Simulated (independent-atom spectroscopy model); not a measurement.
## X-ray reflectivity of Rh / CaF₂ / Nb₂O₅ / Ir / MgO

Simulated: specular X-ray reflectivity by Parratt recursion with Névot-Croce roughness and Henke factors; no beam divergence or background; θ is the grazing angle of incidence, not 2θ. Photon energy 8047.8 eV; layers from the top.

| layer | density (g/cm³) | thickness (nm) | roughness of its top (nm) |
| --- | --- | --- | --- |
| Rh | 10.99 | 56.2 | 0.48 |
| CaF₂ | 2.89 | 10.2 | 0.56 |
| Nb₂O₅ | 4.14 | 28.6 | 0.27 |
| Ir | 20.28 | 1.66 | 0.55 |
| MgO | 3.58 | substrate | 0.34 |

```tsv
θ (°)	log₁₀ R
0.06	-0.01
0.07	-0.01
0.08	-0.01
0.09	-0.01
0.1	-0.02
0.11	-0.02
0.12	-0.02
0.13	-0.02
0.14	-0.02
0.15	-0.03
0.16	-0.03
0.17	-0.03
0.18	-0.03
0.19	-0.03
0.2	-0.04
0.21	-0.04
0.22	-0.04
0.23	-0.04
0.24	-0.04
0.25	-0.05
0.26	-0.05
0.27	-0.05
0.28	-0.06
0.29	-0.06
0.3	-0.06
0.31	-0.07
0.32	-0.07
0.33	-0.08
0.34	-0.08
0.35	-0.09
0.36	-0.09
0.37	-0.10
0.38	-0.11
0.39	-0.12
0.4	-0.14
0.41	-0.15
0.42	-0.18
0.43	-0.21
0.44	-0.26
0.45	-0.34
0.46	-0.45
0.47	-0.56
0.48	-0.68
0.49	-0.72
0.5	-0.85
0.51	-0.97
0.52	-0.92
0.53	-1.03
0.54	-1.16
0.55	-1.16
```

The reflectivity stays below one half from 0.45° on. Away from its ends the grid shows 1 minimum deeper than 0.02 in log₁₀ R, and log₁₀ R is -1.2 at 0.55°.
